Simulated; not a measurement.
According to plane-wave PAW PBEsol, Sn in the β-Sn type structure (I4_1/amd) relaxes to a = 5.857 Å, c = 3.135 Å.

Electronic character: metallic (no gap).

Symmetry was held in the PBEsol relaxation. Axis ratios of metals converge slowly with the k-mesh, so a and c are less sure than the volume. Scalar-relativistic: spin–orbit coupling is off unless named, which matters more the heavier the elements.

Potentials: the earlier of the program's two PAW sets. The files were generated under PBE; for other functionals the program regenerates the frozen cores, and for LDA and PBEsol the local potential too.
